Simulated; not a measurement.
CaIn2 in space group P6_3/mmc (No. 194; Ca on 2b, In on 4f) at seven volumes, plane-wave PAW PBE, shape and atoms relaxed at each. One row is withheld.

```tsv
V (Å³/atom)	P (GPa)
25.257	4.45
26.090	2.71
26.923	1.23
27.755	0.00
28.588	?
29.421	-1.91
30.253	-2.65
```

Fit the shown pressures and predict the withheld one.

P = (3/2)B₀(x^(7/2) − x^(5/2))[1 + (3/4)(B′ − 4)(x − 1)] with x = (V₀/V)^(2/3). Least squares on the six rows gives V₀ = 27.756 Å³/atom, B₀ = 37.7 GPa, B′ = 4.75. At V = 28.588, x = 0.9805 and P = -1.04 GPa. The run itself gave -1.03 GPa.

The workflow started from a Materials Project entry (that database holds measured and hypothetical structures alike); the Crystallography Open Database copy checked does not list it. Whether it is the stable phase at ambient conditions was not checked. The cell was relaxed with PBE under the symmetry of its start; of distortions, only those at the zone centre were tested.

Potentials: the later of the program's two PAW sets.
